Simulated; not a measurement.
**How far is this CaBW from the hull?**

All numbers below come from DFT PBE, scalar-relativistic, plane waves, PAW. Settings: cutoff 420 eV, Γ-centred meshes spaced at most about 0.3 Å⁻¹, and about 0.25 Å⁻¹ or finer for metals (2π included), Gaussian smearing. No spin polarisation.

The zero of energy is the elements' standard structures at the same level; no fitted shifts are applied.

All energies are static (0 K, no zero-point motion). Spin–orbit coupling, which can matter for W, is left out.

The competitors are the elements and 8 reference phases of this chemical system (from databases or known types: B2W, B4W, B5W2, BW, BW2, CaB2, CaB4, CaB6), relaxed at the same level; other known phases may be missing.

The candidate was reached from: a relaxed cell, shaken at random and relaxed again.

```cif
data_structure
_symmetry_space_group_name_H-M 'P4/mmm'
_symmetry_Int_Tables_number 123
_cell_length_a 3.1187
_cell_length_b 3.1187
_cell_length_c 5.2641
_cell_angle_alpha 90.000
_cell_angle_beta 90.000
_cell_angle_gamma 90.000
_cell_volume 51.20
loop_
_atom_site_label
_atom_site_type_symbol
_atom_site_symmetry_multiplicity
_atom_site_Wyckoff_symbol
_atom_site_fract_x
_atom_site_fract_y
_atom_site_fract_z
_atom_site_occupancy
Ca1 Ca 1 d 0.50000 0.50000 0.50000 1
B1 B 1 c 0.50000 0.50000 0.00000 1
W1 W 1 a 0.00000 0.00000 0.00000 1
```

Task: Where does it stand against these competitors?

Result: Not stable. Its formation energy is 0.048 eV/atom. The lowest competing mixture at this composition is this:

```tsv
phase	space group	source	share of atoms	ΔE_f (eV/atom)
Ca	-	element	0.3333	0.000
BW	I4_1/amd (No. 141)	COD	0.6667	-0.373
```

The mixture lies at -0.249 eV/atom, and the candidate lies 0.30 eV/atom above it. The candidate matches no cell in the subsets of the Crystallography Open Database and the Materials Project at hand. The margin is far too high for a likely synthesis.
